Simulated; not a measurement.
Li:
```
CELL_PARAMETERS angstrom
      2.95370     0.00000     0.00000
     -1.47685     2.55798     0.00000
      0.00000     0.00000     4.83551
ATOMIC_POSITIONS crystal
  Li 0.33333 0.66667 0.25000
  Li 0.66667 0.33333 0.75000
```

Relaxed with PBE+D3(BJ).

Problem. Which orbitals make up the states near the Fermi level in plane-wave PAW PBE+D3(BJ)?

Solution. Within 0.5 eV of the Fermi level: Li 2s 65 %, outside the projected shells 34 %. Projections are on Löwdin-orthogonalised atomic valence shells; empty p or d shells of many metals are not among them.

Problem. Tabulate the density of states.

Solution. States/eV per cell of 2 atoms, in 0.25 eV bins, energy from the Fermi level.

```tsv
E (eV)	total	Li 2s	Li 1s
-3.85	0.00	0.00	0.00
-3.60	0.11	0.10	0.01
-3.35	0.24	0.22	0.02
-3.10	0.31	0.29	0.02
-2.85	0.37	0.35	0.02
-2.60	0.43	0.41	0.02
-2.35	0.46	0.44	0.01
-2.10	0.51	0.49	0.01
-1.85	0.55	0.53	0.01
-1.60	0.59	0.56	0.00
-1.35	0.63	0.59	0.00
-1.10	0.67	0.62	0.00
-0.85	0.71	0.63	0.00
-0.60	0.76	0.65	0.00
-0.35	0.83	0.65	0.00
-0.10	0.96	0.66	0.01
0.15	0.95	0.57	0.01
0.40	0.89	0.46	0.01
0.65	0.83	0.36	0.01
0.90	0.82	0.28	0.01
1.15	0.89	0.28	0.01
1.40	0.88	0.26	0.01
1.65	0.75	0.19	0.00
1.90	0.64	0.14	0.00
2.15	0.55	0.10	0.00
2.40	0.39	0.07	0.00
2.65	0.23	0.03	0.00
2.90	0.20	0.02	0.00
3.15	0.20	0.02	0.00
3.40	0.53	0.18	0.00
3.65	0.79	0.22	0.01
3.90	1.46	0.61	0.02
4.15	1.31	0.43	0.01
4.40	0.96	0.24	0.01
4.65	0.85	0.16	0.00
```

Space group P6_3/mmc (hcp (Mg type)). The workflow started from a Materials Project entry (that database holds measured and hypothetical structures alike); the Crystallography Open Database files this formula in space group No. 194, but the cells were not matched. It is not the phase usual at ambient conditions (space group No. 229). The cell was relaxed with PBE+D3(BJ) under the symmetry of its start; whether a distortion lowers the energy is not shown. The pairwise dispersion correction was not fitted to metals.

Potentials: the later of the program's two PAW sets.
